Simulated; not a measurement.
CuCl:
```yaml
crystal:
  lattice:
    - [0.00000, 2.67858, 2.67858]
    - [2.67858, 0.00000, 2.67858]
    - [2.67858, 2.67858, 0.00000]
  atoms:
    - { symbol: Cu, position: [0.50000, 0.50000, 0.50000] }
    - { symbol: Cl, position: [0.25000, 0.25000, 0.25000] }
```

Relaxed with r²SCAN.

Q: Map the valence electron density (e/Å³), cut off at 1 on the plane through (0.500, 0.500, 0.500) spanned by u = [1, 0, 0] and v = [-1, 1, 1] in lattice vectors, from r²SCAN in a plane-wave PAW code.

A: x is the fraction of u, y of v (the angle between them is 90°; rows are the nearest grid lines); atoms in the plane: Cu at (0.00, 0.00), Cl at (0.50, 0.75).
```
|@@@@@-:......:-@@@@@|
|@@@@%-::----::-%@@@@|
|@@@@*-==+**+==-*@@@@|
|@%+==+@@@@@@@@+==+%@|
|-::-=#@@@@@@@@#=-::-|
|...:=%@@@::@@@%=:...|
|  .:=#@@@  @@@#=:.  |
|   .-*@@@%%@@@*-.   |
|   .:+@@@@@@@@+:.   |
|    .:-+#@@#+-:.    |
|     .:-====-:.     |
|      ..::::..      |
|        ....        |
|                    |
|                    |
|                    |
|                    |
|                    |
|...              ...|
|-::..          ..::-|
|@%+-..        ..-+%@|
|@@@@+:.      .:+@@@@|
|@@@@%:..    ..:%@@@@|
|@@@@@-:......:-@@@@@|
```
Scale: ten equal steps from 0.000 (start of ' ') to 1.00 (end of '@'), in the order ' .:-=+*#%@'; x runs from 0.000 to 1.00, y from 0.000 (bottom) to 1.00 (top).

The density is the valence pseudo-density with augmentation charge, so density and ELF within about 1 Å of a nucleus are not all-electron values.

Space group F-43m (zinc blende). The r²SCAN relaxation kept the symmetry of its start; phonons on a q-mesh show no instability. No spin polarisation was allowed.

Potentials: the later of the program's two PAW sets.
